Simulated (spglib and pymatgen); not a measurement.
Total pair distribution g(r) of the ideal crystal, all pairs weighted alike, broadened by a Gaussian of σ = 0.08 Å:

(r (Å), g(r)): (1.5, 0.00); (1.6, 0.14); (1.7, 1.10); (1.8, 2.36); (1.9, 1.91); (2.0, 1.59); (2.1, 1.02); (2.2, 0.48); (2.3, 0.08); (2.4, 0.01); (2.5, 0.29); (2.6, 2.00); (2.7, 3.83); (2.8, 2.17); (2.9, 0.34); (3.0, 0.02); (3.1, 0.11); (3.2, 0.44); (3.3, 0.53); (3.4, 0.30); (3.5, 0.08); (3.6, 0.15); (3.7, 0.87); (3.8, 1.78); (3.9, 1.88); (4.0, 1.30); (4.1, 0.75); (4.2, 0.97); (4.3, 1.77); (4.4, 1.80); (4.5, 1.16); (4.6, 0.75); (4.7, 0.76); (4.8, 0.90); (4.9, 0.79); (5.0, 0.57); (5.1, 0.78); (5.2, 1.33); (5.3, 1.64); (5.4, 1.49); (5.5, 1.43); (5.6, 1.61); (5.7, 1.25); (5.8, 0.96); (5.9, 0.83); (6.0, 0.45)

To which candidate does the pair distribution belong?
(A) WO3, Pm-3m (No. 221), a = b = c = 3.8062 Å, α = β = γ = 90.00°
(B) WO3, P4/nmm, origin choice 1 (No. 129), a = b = 5.3250 Å, c = 3.9445 Å, α = β = γ = 90.00°
(C) WO3, P2₁/c (No. 14), a = 5.3058 Å, b = 5.2073 Å, c = 7.6932 Å, α = γ = 90.00°, β = 91.50°
(D) WO3, P6/mmm (No. 191), a = b = 7.4029 Å, c = 3.8064 Å, α = β = 90.00°, γ = 120.00°

C, WO3, P2₁/c (No. 14), a = 5.3058 Å, b = 5.2073 Å, c = 7.6932 Å, α = γ = 90.00°, β = 91.50°

Other candidates: WO3, DFT-relaxed, Materials Project mp-19390; WO3, DFT-relaxed, Materials Project mp-19443; WO3, DFT-relaxed, Materials Project mp-545665.

The structure is the DFT-relaxed one (GGA, GGA+U or r2SCAN) of Materials Project entry mp-19033. By spglib and pymatgen, symprec 0.01 Å.
